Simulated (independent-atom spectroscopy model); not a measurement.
# X-ray reflectivity of SrTiO₃ / Al₂O₃

Simulated: specular X-ray reflectivity by Parratt recursion with Névot-Croce roughness and Henke factors; no beam divergence or background; θ is the grazing angle of incidence, not 2θ. Photon energy 17479.3 eV; layers from the top.

```
 layer  density (g/cm³)  thickness (nm)  roughness of its top (nm)
SrTiO₃             4.98            49.6                       0.94
 Al₂O₃             3.95       substrate                       0.39
```

(θ (°), log₁₀ R): (0.060, -0.02), (0.070, -0.02), (0.080, -0.03), (0.090, -0.03), (0.100, -0.04), (0.110, -0.05), (0.120, -0.07), (0.130, -0.09), (0.140, -0.21), (0.150, -0.65), (0.160, -0.94), (0.170, -1.13), (0.180, -1.27), (0.190, -1.59), (0.200, -1.54), (0.210, -1.75), (0.220, -2.00), (0.230, -1.92), (0.240, -2.06), (0.250, -2.35), (0.260, -2.29), (0.270, -2.31), (0.280, -2.59), (0.290, -2.69), (0.300, -2.58), (0.310, -2.72), (0.320, -3.02), (0.330, -2.95), (0.340, -2.89), (0.350, -3.12), (0.360, -3.36), (0.370, -3.20), (0.380, -3.20), (0.390, -3.49), (0.400, -3.66), (0.410, -3.46), (0.420, -3.51), (0.430, -3.86), (0.440, -3.94), (0.450, -3.72)

The reflectivity stays below one half from 0.15° on. Away from its ends the grid shows 8 minima deeper than 0.02 in log₁₀ R, and log₁₀ R is -3.7 at 0.45°.
